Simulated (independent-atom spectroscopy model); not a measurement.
Simulated for a thin foil from relativistic binary-encounter-Bethe cross sections with tabulated yields, Coster-Kronig feeding and branching; no absorption or detector response. Only a fixed set of main lines is modelled (Kα, Kβ; from Sc Lℓ, Lη, Lα, Lβ1-4,6,15, Lγ1-3; from Gd Mα and Mβ, which are rough), and Siegbahn partners within 80 eV are merged at their weighted mean. Lines under 0.5 % are left out. Conditions: 200 keV beam, spectrum up to 20 keV.

Q: Which composition gives this spectrum?

| energy (keV) | relative intensity |
| --- | --- |
| 3.045 | 3.7 |
| 3.272 | 1.2 |
| 3.443 | 100.0 |
| 3.663 | 42.3 |
| 3.734 | 17.7 |
| 3.792 | 0.76 |
| 3.905 | 11.8 |
| 3.954 | 2.2 |
| 4.132 | 5.1 |
| 4.331 | 0.70 |
| 4.376 | 3.5 |
| 4.465 | 56.6 |
| 4.827 | 25.2 |
| 4.897 | 10.0 |
| 5.157 | 8.9 |
| 5.531 | 4.1 |
| 5.804 | 2.3 |

In this model the signal per atom, relative to the largest, is 1.00 for the peak at 3.443, 0.944 for the peak at 4.465.

A. Ba₃Sn₅
B. Ba₂Sn
C. Ba₃Sn₂
D. BaSn₅

A: A. Assignments: 3.045 Sn Lℓ, 3.272 Sn Lη, 3.443 Sn Lα1,2, 3.663 Sn Lβ1, 3.734 Sn Lβ3,4, 3.792 Sn Lβ6, 3.905 Sn Lβ2,15, 3.954 Ba Lℓ, 4.132 Sn Lγ1, 4.331 Ba Lη, 4.376 Sn Lγ2,3, 4.465 Ba Lα1,2, 4.827 Ba Lβ1, 4.897 Ba Lβ3,4, 5.157 Ba Lβ2,15, 5.531 Ba Lγ1, 5.804 Ba Lγ2,3. Intensity over signal per atom gives Sn 100.0/1.00 ≈ 100, Ba 56.6/0.944 ≈ 60, in the ratio 5 : 3.
